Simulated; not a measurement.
PbF2 (fluorite, Fm-3m) under volume change, PBE (plane waves, PAW), scaled uniformly.

```tsv
V (Å³/atom)	E − E(relaxed) (meV/atom)	P (GPa)	gap on the k-mesh (eV)
16.386	36.4	7.87	4.40
16.926	15.2	4.78	4.41
17.466	3.5	2.18	4.42
18.006	0.0	0.00	4.42
18.546	3.2	-1.83	4.41
19.087	12.0	-3.37	4.38
19.627	25.6	-4.67	4.35
```

**Question.** What does a third-order Birch–Murnaghan fit give for V₀, B₀ and B′?

**Answer.** V₀ = 18.01 Å³/atom, B₀ = 66.5 GPa, B′ = 4.8.

The cell was relaxed with PBE under the symmetry of its start. Spin–orbit coupling is left out wherever it is not named.

Potentials: the later of the program's two PAW sets.
